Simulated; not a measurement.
Consider the following.

HfGeSe:
```
CELL_PARAMETERS angstrom
      3.70366     0.00000     0.00000
      0.00000     3.70366     0.00000
      0.00000     0.00000     8.23769
ATOMIC_POSITIONS crystal
  Hf 0.00000 0.50000 0.73970
  Hf 0.50000 0.00000 0.26030
  Ge 0.00000 0.00000 0.00000
  Ge 0.50000 0.50000 0.00000
  Se 0.50000 0.00000 0.62145
  Se 0.00000 0.50000 0.37855
```

This is the r²SCAN-relaxed structure.

Q: All from plane-wave PAW r²SCAN, unless another level is named. Estimate the electronic character.

A: metallic (no gap).

Q: And the formation energy from the elements (no fitted shifts)?

A: -101 kJ/mol of atoms.

Q: Next, the density of states at the Fermi level?

A: 0.04 states/eV per atom (mean over ±0.08 eV).

Space group P4/nmm. The first step of the workflow began from a Materials Project structure, measured or hypothetical; the Crystallography Open Database files this formula in space group No. 129, but the cells were not matched. Whether it is the stable phase at ambient conditions was not checked. The cell keeps a stress of up to 0.3 GPa. The r²SCAN relaxation kept the symmetry of its start; whether a distortion lowers the energy is not shown. No spin polarisation was allowed. A small band overlap can be real or an error of a semilocal functional. The references are the lowest solids computed at this level, not always the standard phases. Scalar-relativistic: spin–orbit coupling is off unless named, which matters more the heavier the elements.

Potentials: the later of the program's two PAW sets.
